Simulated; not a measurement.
Al2BiSb, ordered on the zincblende lattice (P-4m2) with 4 atoms a cell: a one-shot G0W0 calculation in a plane-wave code (G0W0@PBE with 463 empty bands, a screening cutoff of 140 eV and a 4×4×2 mesh). Cell and atoms come from a relaxation with r2SCAN.

```yaml
crystal:
  lattice:
    - [4.4350566655, 0.0, 0.0]
    - [0.0, 4.4350566655, 0.0]
    - [0.0, 0.0, 6.2613654796]
  atoms:
    - { symbol: Sb, position: [0.0, 0.0, 0.0] }
    - { symbol: Al, position: [0.0, 0.5, 0.7565880019] }
    - { symbol: Bi, position: [0.5, 0.5, 0.5] }
    - { symbol: Al, position: [0.5, 0.0, 0.2434119981] }
kpoints:
  mp_grid: { grid: [4, 4, 2] }
hamiltonian:
  xc: pbe
scf:
  occupations: { method: fixed }
gw:
  n_empty_bands: 463
  ecut_chi: 140
  qp_bands: [v2, c2]
  qp_kpoints: band_edges
  screening: { model: contour_deformation }
```

Some lines of the output have been replaced by numbered gaps.
```
Functional definition: PBE
  parameter kappa = 0.804
  parameter beta = 0.06672455060314922
  exchange = pbe_x(kappa = kappa, mu = beta*pi^2/3)
  correlation = pbe_c(beta = beta)
Crystal: 4 atoms, lattice volume = 123.159 Å³
[1]
Bands: 22, of which v1, the nominal top of the filled ones, is band 18 counted from 1 (17 counted from 0)
Symmetry: 8 space group operations
Space group: P-4m2 (ITA 115)
k-points: 12 of 32
SCF 1 converged in 7 iterations: F = -19956.108137 eV  dr2 = 6.89e-8
SCF converged after 7 iterations
Free energy (F): -19956.108137 eV
Fermi energy:    6.288454 eV
--- Per-component energies (eV) ---
  E_band       = -350.801121
  E_kinetic    = 554.808820
  E_local      = -3800.639735
  E_nonlocal   = 942.637595
  E_hartree    = 1519.997110
  E_xc         = -366.334243
  E_vxc        = -295.030244
  E_paw        = -16176.391980
  E_vpaw       = -792.586963
  E_ewald      = -2630.185257
--- G₀W₀: contour deformation, 8 samples at zero and on the imaginary axis and 1 off it, 32 q-points, 463 empty bands' worth ---
    ik  band        ε_KS         Σx   Σc(E_QP)       V_xc       Z   E_QP_lin       E_QP  E_QP is
     0    17      6.2885   -14.5324     0.8965   -13.1381  0.7422     5.7739     5.7908  root
     0    18      6.2885   -14.5324     0.8965   -13.1381  0.7422     5.7739     5.7908  root
     0    19      6.7970   -10.2210    -3.6725   -13.9554  0.7465     6.8591     6.8589  root
     0    20      7.4022    -5.4157    -3.7455    -8.9782  0.7503     7.2203     7.2191  root
     1    17  [2]
     1    18      5.0967   -13.9119     1.3220   -12.0581  0.7280     4.5485     4.5648  root
     1    19      7.7470    -6.2527    -3.7443    -9.8894  0.7435     7.6398     7.6394  root
     1    20      8.0209    -6.0456    -3.7901    -9.6976  0.7434     7.8836     7.8828  root
     2    17      5.1590   -13.6029     1.1120   -11.9977  0.7307     4.6491     4.6658  root
     2    18      6.0843   -14.5299     0.9821   -13.0461  0.7396     5.5647     5.5825  root
     2    19  [3]
     2    20  [4]
     5    17      5.3927   -14.2453     1.1387   -12.5948  0.7335     4.8640     4.8809  root ?
     5    18      5.5953   -14.3128     1.1504   -12.6370  0.7349     5.0547     5.0699  root
     5    19      6.9797    -8.1750    -3.5142   -11.6180  0.7468     6.9088     6.9085  root
     5    20  [5]
     7    17      5.2512   -14.1197     1.1744   -12.4357  0.7315     4.7237     4.7416  root ?
     7    18  [6]
     7    19  [7]
     7    20      8.6708    -6.7928    -4.0350   -10.7658  0.7385     8.6090     8.6088  root
    10    17      4.1149   -13.9478     1.7224   -11.6843  0.7121     3.5561     3.5738  root
    10    18      4.2252   -13.9257     1.6439   -11.7323  0.7164     3.6576     3.6758  root
    10    19      7.1569    -5.5380    -3.5983    -8.9297  0.7512     6.9517     6.9503  root
    10    20      7.6410    -5.3314    -3.7297    -8.8566  0.7517     7.4379     7.4365  root
```

The points are ik 0 = (0, 0, 0) (Γ), ik 1 = (0, 0, -1/2), ik 2 = (0, 1/4, 0), ik 5 = (0, -1/2, -1/2), ik 7 = (1/4, 1/4, -1/2), ik 10 = (-1/2, -1/2, 0); band 18 is the last filled one.

Q: What stood in the gaps? They hold quasiparticle rows, cutoff and plane waves at Γ.

A:
```
[1]
Basis set: ecut = 420 eV, 2429 PW (Γ)
[2]
     1    17      5.0967   -13.9119     1.3220   -12.0581  0.7280     4.5485     4.5648  root
[3]
     2    19      7.8319    -5.9168    -3.8085    -9.5835  0.7462     7.6908     7.6900  root
[4]
     2    20      8.3029    -8.7723    -3.9364   -12.7169  0.7360     8.3112     8.3112  root
[5]
     5    20      7.3288    -7.9034    -3.7144   -11.5932  0.7454     7.3042     7.3041  root
[6]
     7    18      5.3502   -14.1220     1.1445   -12.4707  0.7317     4.8249     4.8434  root
[7]
     7    19      8.4093    -7.1985    -3.9740   -11.1216  0.7380     8.3584     8.3583  root
```
The trailing digits, and the zero of the energies, depend on the potentials and thresholds.

G0W0 moves the gap on the mesh from 0.51 eV (PBE) to 1.07 eV (direct at Γ). Renormalisation factors Z lie between 0.71 and 0.75. G0W0 values are finite-basis, finite-mesh values.

Run as `dft run input.yaml --threads 2 --pin off --max-ram 3686MiB --backend cpu --events-out ev --progress --plain --runs-dir out`.

Q: It ran on 2 threads of Arm Neoverse V1, on a shared host. About how long did it take, and how much host memory at the peak?

A: About 7 min, with a peak of 1.7 GiB.

Spin-unpolarised throughout. Whether this structure exists isn't addressed.

Spin-orbit coupling is left out; in compounds of Pb, Bi, Tl or Hg it can lower a gap by up to about 1 eV, split its edges or invert the bands.

For so narrow a gap this mesh doesn't settle the screening, and the bands and cutoff are finite.
